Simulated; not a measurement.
Total density of states per atom from the unnamed program at the PBEsol level (PAW), in 0.25 eV bins, energy from the valence-band maximum:

(E (eV), states/eV/atom): (-7.85, 0.06); (-7.60, 0.04); (-7.35, 0.03); (-7.10, 0.02); (-6.85, 0.00); (-6.60, 0.00); (-6.35, 0.00); (-6.10, 0.00); (-5.85, 0.03); (-5.60, 0.10); (-5.35, 0.24); (-5.10, 0.44); (-4.85, 0.50); (-4.60, 0.78); (-4.35, 0.66); (-4.10, 0.49); (-3.85, 0.77); (-3.60, 0.80); (-3.35, 0.69); (-3.10, 0.65); (-2.85, 0.61); (-2.60, 0.65); (-2.35, 0.46); (-2.10, 0.48); (-1.85, 0.78); (-1.60, 0.73); (-1.35, 0.91); (-1.10, 0.77); (-0.85, 1.03); (-0.60, 0.73); (-0.35, 0.84); (-0.10, 0.26); (0.15, 0.00); (0.40, 0.00); (0.65, 0.00); (0.90, 0.00); (1.15, 0.00); (1.40, 0.00); (1.65, 0.00); (1.90, 0.13); (2.15, 0.46); (2.40, 0.45); (2.65, 0.35); (2.90, 0.20); (3.15, 0.21); (3.40, 0.60); (3.65, 0.71); (3.90, 0.60); (4.15, 0.80); (4.40, 0.52); (4.65, 0.30); (4.90, 0.69); (5.15, 0.57); (5.40, 0.49); (5.65, 1.24); (5.90, 0.62); (6.15, 0.38); (6.40, 0.26)

Problem. Which compound is it?
(A) SiCO4, I-4 (Si on 2a, C on 2c, O on 8g)
(B) La2O3, La2O3 or Ni2Al3 type
(C) Bi2SO2, P-3m1 (Bi on 2d, S on 1b, O on 2d)
(D) TeO2, P2_12_12_1 (Te on 4a, O on 4a, O on 4a)

Solution. C, Bi2SO2, P-3m1 (Bi on 2d, S on 1b, O on 2d). Top 1 eV of the valence band: S 3p 46 %, O 2p 36 %, Bi 6s 12 %. Bottom 1 eV of the conduction band: Bi 6p 67 %, O 2p 8 %, O 2s 8 %, S 3p 7 %, outside the projected shells 5 %. Projections are on Löwdin-orthogonalised atomic valence shells; empty p or d shells of many metals are not among them.

The start of the workflow was typed in or built on a structure type; neither database checked (COD, Materials Project) lists it. Its standing as an ambient phase is unchecked. The cell was relaxed with PBEsol under the symmetry of its start; whether a distortion lowers the energy is not shown. The volume moved by 33 % from the start of the relaxation. Scalar-relativistic: spin–orbit coupling is off unless named, which matters more the heavier the elements.

Potentials: the earlier of the program's two PAW sets. The files were generated under PBE; for other functionals the program regenerates the frozen cores, and for LDA and PBEsol the local potential too.
